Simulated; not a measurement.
The relaxed structure here is a generated cell of P: the first start was made by placing the elements on the sites of a structure type, and the end was not matched to a known phase here, so it may be hypothetical. Known forms of P include space group No. 64.

A relaxed structure of P. The numbers are results of PBEsol (plane waves to 420 eV, PAW, scalar-relativistic), not measurements.

```cif
data_P2
_chemical_formula_sum 'P2'
_space_group_name_H-M_alt 'P 1'
_space_group_IT_number 1
_cell_length_a 3.54031
_cell_length_b 3.54031
_cell_length_c 3.54031
_cell_angle_alpha 58.157
_cell_angle_beta 58.157
_cell_angle_gamma 58.157
loop_
_space_group_symop_operation_xyz
  'x, y, z'
loop_
_atom_site_label
_atom_site_type_symbol
_atom_site_fract_x
_atom_site_fract_y
_atom_site_fract_z
_atom_site_occupancy
P1 P 0.73372 0.73372 0.73372 1
P2 P 0.26628 0.26628 0.26628 1
```

Q: Find the space group and the Wyckoff positions (tolerance 0.01 Å).

A: Space group R-3m, hexagonal axes (No. 166); a = b = 3.441 Å, c = 8.791 Å, α = β = 90.00°, γ = 120.00°

```csv
atom,site,symmetry,x,y,z
P,6c,3m,0.0000,0.0000,0.2663
```

This is the AFLOW prototype A_hR2_166_c (A7, as in As).

Q: Give the shortest distances between elements (the closest pairs, up to four, under 3.6 Å).

A: P–P 2.31 Å.

The volume per atom comes out as 15.03 Å³ and the density is 3.42 g/cm³. The band gap comes out as zero (metallic) and the density of states at the Fermi level comes out as about 0.20 states/eV/atom (0.05 eV Fermi–Dirac broadening, 16×16×16 k-mesh).

No spin polarisation in the result.

The run could not lose the symmetry of its start: the end is stationary, and may be a saddle point rather than a minimum.

It was reached from a disturbed copy of a I4/mmm (No. 139) cell, against which it lies -0.01 eV/atom.
